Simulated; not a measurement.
The end point of a relaxation of Si2W. Space group I4/mmm (No. 139). These are PBEsol (plane waves to 420 eV, PAW, scalar-relativistic) values and carry that method's errors.

```cif
data_Si4W2
_chemical_formula_sum 'Si4 W2'
_space_group_name_H-M_alt 'I4/mmm'
_space_group_IT_number 139
_space_group_name_Hall '-I 4 2'
_cell_length_a 3.45285
_cell_length_b 3.45285
_cell_length_c 7.56821
_cell_angle_alpha 90.000
_cell_angle_beta 90.000
_cell_angle_gamma 90.000
loop_
_atom_site_label
_atom_site_type_symbol
_atom_site_symmetry_multiplicity
_atom_site_Wyckoff_symbol
_atom_site_fract_x
_atom_site_fract_y
_atom_site_fract_z
_atom_site_occupancy
Si1 Si 4 d 0.00000 0.50000 0.25000 1
W1 W 2 b 0.00000 0.00000 0.50000 1
```
(The calculation used a cell of 3 atoms; values per cell refer to that cell.)

* **Volume per atom**: 15.04 Å³
* **Density**: 8.83 g/cm³
* **Band gap**: zero (metallic)
* **Density of states at the Fermi level**: about 0.23 states/eV/atom (0.05 eV Fermi–Dirac broadening, 19×19×19 k-mesh)
* **Shortest distances**: Si–Si 2.44 Å; Si–W 2.56 Å; W–W 3.45 Å
* **k-mesh**: 19×19×19

Band energies at high-symmetry points (eV from the Fermi level; labels of this space group; no spin-orbit coupling), from −5 eV up to 2.5 eV:

| point | energies |
|---|---|
| Γ | -4.61 -4.61 -3.73 -3.33 -2.52 -0.36 0.71 1.93 |
| X | -3.76 -2.72 -1.78 1.59 2.50 |
| P | -2.75 -2.75 -1.47 1.53 1.59 |
| N | -2.93 -2.76 -2.16 -0.49 0.23 1.86 |
| M | -4.85 -2.82 -2.59 -2.59 -1.32 -1.32 1.13 |
| S | -2.84 -2.64 -2.09 -1.89 1.26 1.34 |
| S0 | -2.84 -2.64 -2.09 -1.89 1.26 1.34 |
| R | -4.86 -3.72 -3.58 -1.42 0.95 2.44 |

No spin polarisation in the result.

The run could not lose the symmetry of its start; a randomly shaken copy of 6 atoms returns to this structure.

The first start was generated by a random draw of sites in a space group. This is a hypothetical structure: measured Si2W has the same space group, I4/mmm (No. 139), but is of the MoSi2 type, with Si on the 4e sites instead of 4d.
